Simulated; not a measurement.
Values for one crystal, relaxed and computed with plane-wave PAW PBEsol; other levels are named.

- Volume per atom: 26.83 Å³
- Band gap: 1.34 eV (indirect)
- Hole effective mass: 0.19, 0.75, 0.75 mₑ (principal values)
- Bulk modulus (Birch–Murnaghan fit): 16.0 GPa
- Conduction-band minimum: on the Γ–M line, 98 % of the way from Γ (2 equivalent valleys)
- Formation energy from the elements (no fitted shifts): -223 meV/atom
- Electron effective mass: 0.45, 0.58, 0.62 mₑ (principal values)

Task: Which of these materials gives this?
A. AlN, rock salt
B. MgSe, rock salt
C. InCo3SnS2, R-3m (In on 3b, Co on 9e, Sn on 3a, S on 6c)
D. GeSe2, I-42d (Ge on 4a, Se on 8d)

Result: D, GeSe2, I-42d (Ge on 4a, Se on 8d)

The first step of the workflow began from a Materials Project structure, measured or hypothetical; the Crystallography Open Database copy checked does not list it. Its standing as an ambient phase is unchecked. The cell was relaxed with PBEsol under the symmetry of its start; its stability against distortions is not shown here. The references are the lowest solids computed at this level, not always the standard phases. Scalar-relativistic: spin–orbit coupling is off unless named, which matters more the heavier the elements.

Potentials: the later of the program's two PAW sets.
